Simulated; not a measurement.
RuF2: collinear spin orders tried at one geometry (relaxed with r²SCAN+D4), each a single point on a coarse k-mesh and not all checked for lower states; arrows give the direction of each atom's spin.

A (0 ↑ 0):
```yaml
crystal:
  lattice:
    - [3.05688, 0.00000, 0.00000]
    - [-1.52844, 2.64734, 0.00000]
    - [0.00000, 0.00000, 32.00000]
  atoms:
    - { symbol: F, position: [0.33333, 0.66667, 0.45741] }
    - { symbol: Ru, position: [0.00000, 0.00000, 0.50000] }
    - { symbol: F, position: [0.33333, 0.66667, 0.54259] }
```

B (0 ↑ 0 0 ↓ 0):
```yaml
crystal:
  lattice:
    - [3.05688, 0.00000, 0.00000]
    - [0.00000, 5.29467, 0.00000]
    - [0.00000, 0.00000, 32.00000]
  atoms:
    - { symbol: F, position: [0.50000, 0.16667, 0.45741] }
    - { symbol: Ru, position: [0.00000, 0.00000, 0.50000] }
    - { symbol: F, position: [0.50000, 0.16667, 0.54259] }
    - { symbol: F, position: [0.00000, 0.66667, 0.45741] }
    - { symbol: Ru, position: [0.50000, 0.50000, 0.50000] }
    - { symbol: F, position: [0.00000, 0.66667, 0.54259] }
```

Question: Put the candidates in order of energy, lowest first, for DFT-r²SCAN+D4 with PAW potentials.

Answer: A (0 meV/atom), B (145 meV/atom)

Space group P-6m2 (1H MX2-type). The layer was typed in or built on a layer type; whether it exists free-standing was not checked. The cell was relaxed with r²SCAN+D4 under the symmetry of its start; its stability against distortions is not shown here. The runs shown start from the spins given; the last run of the workflow is ferromagnetic, chosen from 2 collinear starts compared on coarse meshes (ties went to the first, and starts can fall back to one state), not a proven ground state. No Hubbard U is applied.

Potentials: the later of the program's two PAW sets.
